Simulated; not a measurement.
ZrSeS in space group P3m1 (No. 156; Zr on 1a, Se on 1c, S on 1b) under volume change, r²SCAN+D4 in a plane-wave PAW code, shape and atoms relaxed at each volume.

```json
[
 {"V (Å³/atom)": "22.411", "E − E(relaxed) (meV/atom)": "21.8", "P (GPa)": "3.72", "gap on the k-mesh (eV)": "0.62"},
 {"V (Å³/atom)": "23.150", "E − E(relaxed) (meV/atom)": "8.5", "P (GPa)": "2.09", "gap on the k-mesh (eV)": "0.79"},
 {"V (Å³/atom)": "23.889", "E − E(relaxed) (meV/atom)": "1.9", "P (GPa)": "0.87", "gap on the k-mesh (eV)": "0.93"},
 {"V (Å³/atom)": "24.628", "E − E(relaxed) (meV/atom)": "0.0", "P (GPa)": "0.00", "gap on the k-mesh (eV)": "0.99"},
 {"V (Å³/atom)": "25.367", "E − E(relaxed) (meV/atom)": "1.4", "P (GPa)": "-0.56", "gap on the k-mesh (eV)": "1.03"},
 {"V (Å³/atom)": "26.105", "E − E(relaxed) (meV/atom)": "4.9", "P (GPa)": "-0.86", "gap on the k-mesh (eV)": "1.07"},
 {"V (Å³/atom)": "26.844", "E − E(relaxed) (meV/atom)": "9.4", "P (GPa)": "-1.07", "gap on the k-mesh (eV)": "1.09"}
]
```

### Question
What does a third-order Birch–Murnaghan fit give for V₀, B₀ and B′?

### Answer
V₀ = 24.65 Å³/atom, B₀ = 22.8 GPa, B′ = 12.5.

The workflow started from a Materials Project entry (that database holds measured and hypothetical structures alike); the Crystallography Open Database copy checked does not list it. With Se and S taken as one species the cell has the higher symmetry P-3m1, so it may be an ordered model of a mixed-site phase. Its standing as an ambient phase is unchecked. The r²SCAN+D4 relaxation kept the symmetry of its start; its stability against distortions is not shown here. The run is not spin-polarised. Spin–orbit coupling is left out wherever it is not named.

Potentials: the later of the program's two PAW sets.
